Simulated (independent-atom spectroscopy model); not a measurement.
**Angle-resolved photoemission from 1.3 nm Rh on GaN**

Model calculation of the angle-resolved photoelectron peak ratio of a uniform film on a substrate, with effective attenuation lengths from TPP-2M inelastic mean free paths (nominal band gaps) corrected for elastic scattering by the single-scattering albedo, Dirac-Hartree-Slater cross sections, magic-angle geometry in the dipole approximation. Angles are from the surface normal. Film Rh (11.18 g/cm³) on GaN (6.15 g/cm³), photon energy 9251.7 eV, peaks Rh 2p3/2 (film) and Ga 2s (substrate).

Attenuation lengths: 5.57 nm for the film peak in the film, 6.92 nm for the substrate peak in the film and 9.61 nm in the substrate.

The ratio is R = R∞·[1 − exp(−d/(L_f cos θ))]/exp(−d/(L_s cos θ)), with L_f and L_s the first two lengths and R∞ = 2.956 the ratio of the bulk signals, which holds the third.

```
emission angle (°)  film/substrate ratio
                 0                 0.743
                10                 0.755
                20                 0.794
                30                 0.868
                40                 0.992
                45                  1.08
                50                  1.21
                55                  1.37
```
